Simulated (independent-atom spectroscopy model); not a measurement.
**CeSi₂Mo₂C: photoelectron survey**

Material: CeSi₂Mo₂C, density 6.966 g/cm³ (from a DFT-relaxed cell). Simulated survey. Each area is atoms × Dirac-Hartree-Slater cross section × dipole angular factor (unpolarised light) × TPP-2M mean free path, with flat transmission and tabulated elemental binding energies, so there are no chemical shifts. The TPP-2M gap parameter is set to 0, which shortens the paths if the solid is an insulator. Listed are full shells bound by more than 14 eV, with kinetic energy above 150 eV and area above 1 % of the strongest (a doublet is listed only if both partners pass the cuts on binding and kinetic energy, and then whole if its stronger partner passes 1 %); Auger lines and the 2s levels of N, O and F are left out, and shallow levels are bands in real solids.

Conditions: photon energy 1486.7 eV, 90° between source and analyser.

```
binding energy (eV)  assignment  relative intensity
               17.0    Ce 5p3/2                 3.5
               19.8    Ce 5p1/2                 1.8
               35.5    Mo 4p3/2                12.4
               37.6    Mo 4p1/2                 6.4
               37.8       Ce 5s                 1.9
               63.2       Mo 4s                 6.6
               99.2    Si 2p3/2                 6.7
               99.8    Si 2p1/2                 3.4
              109.0       Ce 4d                45.9
              149.7       Si 2s                13.8
              206.5    Ce 4p3/2                20.0
              223.2    Ce 4p1/2                 9.6
              227.9    Mo 3d5/2                66.0
              231.1    Mo 3d3/2                45.6
              284.2        C 1s                 6.6
              291.0       Ce 4s                 8.2
              394.0    Mo 3p3/2                69.5
              411.6    Mo 3p1/2                34.9
              506.3       Mo 3s                27.2
              883.8    Ce 3d5/2               100.0
              902.4    Ce 3d3/2                67.2
             1187.0    Ce 3p3/2                27.8
             1274.0    Ce 3p1/2                10.0
```

Problem. How do the shares of the listed intensity compare with the atomic fractions?

Solution. Ce: 49.7 % of the intensity, 16.7 % of the atoms; Mo: 45.2 % of the intensity, 33.3 % of the atoms; Si: 4.0 % of the intensity, 33.3 % of the atoms; C: 1.1 % of the intensity, 16.7 % of the atoms. Subshell cross sections and mean free paths differ from peak to peak.
